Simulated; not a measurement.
RbCl:
```cif
data_ClRb
_chemical_formula_sum 'Rb1 Cl1'
_space_group_name_H-M_alt 'Pm-3m'
_space_group_IT_number 221
_space_group_name_Hall '-P 4 2 3'
_cell_length_a 3.88706
_cell_length_b 3.88706
_cell_length_c 3.88706
_cell_angle_alpha 90.000
_cell_angle_beta 90.000
_cell_angle_gamma 90.000
loop_
_atom_site_label
_atom_site_type_symbol
_atom_site_symmetry_multiplicity
_atom_site_Wyckoff_symbol
_atom_site_fract_x
_atom_site_fract_y
_atom_site_fract_z
_atom_site_occupancy
Rb1 Rb 1 a 0.00000 0.00000 0.00000 1
Cl1 Cl 1 b 0.50000 0.50000 0.50000 1
```

Relaxed with PBEsol. Independent-particle spectrum: no excitons, no local fields, no scissors shift; 0.1 eV broadening; ε₁ of the summed bands alone.

Q: Tabulate the dielectric function from DFT-PBEsol with PAW potentials.

A: 

```csv
E (eV),ε₁ xx,ε₂ xx
0.0,2.99,0.00
0.3,2.99,0.00
0.6,3.00,0.00
0.9,3.01,0.00
1.2,3.02,0.00
1.5,3.04,0.00
1.8,3.06,0.00
2.1,3.10,0.00
2.4,3.13,0.00
2.7,3.17,0.00
3.0,3.22,0.00
3.3,3.28,0.00
3.6,3.36,0.00
3.9,3.44,0.00
4.2,3.55,0.00
4.5,3.69,0.00
4.8,3.90,0.00
5.1,4.24,0.17
5.4,4.33,0.40
5.7,4.46,0.53
6.0,4.71,0.63
6.3,5.11,1.01
6.6,5.38,1.35
6.9,6.18,2.16
7.2,6.03,3.85
7.5,4.19,5.89
7.8,2.25,4.77
8.1,1.67,3.93
8.4,1.77,3.06
8.7,1.57,2.96
9.0,1.72,2.71
9.3,1.86,2.41
9.6,3.45,2.42
9.9,2.50,5.50
10.2,-1.03,4.91
10.5,-0.71,2.86
10.8,-0.45,2.01
11.1,-0.10,1.53
11.4,0.09,1.22
11.7,0.39,0.94
12.0,0.74,0.65
```

Q: From ε at 5.3 eV (xx: 4.30 + 0.35i), find n, k, the normal reflectivity and the absorption coefficient.

A: n = 2.08, k = 0.084, R = 12 %, α = 2kE/ħc = 45000 cm⁻¹.

With all bands, ε∞ without local fields is 3.02. DFPT, with local fields, gives 2.75.

The first step of the workflow began from a Materials Project structure, measured or hypothetical; the Crystallography Open Database files this formula in space group No. 221, but the cells were not matched. It is not the phase usual at ambient conditions (space group No. 225). The cell was relaxed with PBEsol under the symmetry of its start; whether a distortion lowers the energy is not shown. Spin–orbit coupling is left out wherever it is not named.

Potentials: the later of the program's two PAW sets.
